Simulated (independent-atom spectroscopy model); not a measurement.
Simulated: specular X-ray reflectivity by Parratt recursion with Névot-Croce roughness and Henke factors; no beam divergence or background; θ is the grazing angle of incidence, not 2θ. Photon energy 10000 eV (λ = 1.2398 Å).

Problem. A film of Ta lies on Si (density 2.33 g/cm³, roughness 0.58 nm). What thickness, density and surface roughness give this curve?

(θ (°), log₁₀ R): (0.100, -0.04), (0.150, -0.07), (0.200, -0.11), (0.250, -0.16), (0.300, -0.23), (0.350, -0.33), (0.400, -0.49), (0.450, -0.73), (0.500, -1.07), (0.550, -1.58), (0.600, -2.36), (0.650, -3.28), (0.700, -2.61), (0.750, -2.37), (0.800, -2.34), (0.850, -2.45), (0.900, -2.66), (0.950, -2.97), (1.000, -3.45), (1.050, -4.28), (1.100, -4.91), (1.150, -4.13), (1.200, -3.87), (1.250, -3.81), (1.300, -3.86), (1.350, -4.01), (1.400, -4.24), (1.450, -4.56), (1.500, -4.96), (1.550, -5.31), (1.600, -5.35), (1.650, -5.25), (1.700, -5.20), (1.750, -5.23), (1.800, -5.33), (1.850, -5.49), (1.900, -5.69), (1.950, -5.93), (2.000, -6.16), (2.050, -6.33), (2.100, -6.43), (2.150, -6.50), (2.200, -6.58), (2.250, -6.68), (2.300, -6.81), (2.350, -6.97), (2.400, -7.14), (2.450, -7.32), (2.500, -7.49), (2.550, -7.65), (2.600, -7.79), (2.650, -7.92), (2.700, -8.06), (2.750, -8.21), (2.800, -8.36), (2.850, -8.52), (2.900, -8.69), (2.950, -8.86)

Solution. The curve was made with thickness 7.03 nm, density 16.5 g/cm³ and roughness 0.82 nm. In a fit the fringe spacing fixes the thickness, the fringe contrast, and the critical angle where the film's is the higher one, the density, and the decay at high angle the roughness. Three successive clear minima on this grid, from 0.65° to 1.6°, give λ/(2Δsin θ) ≈ 7.5 nm without a refraction correction.
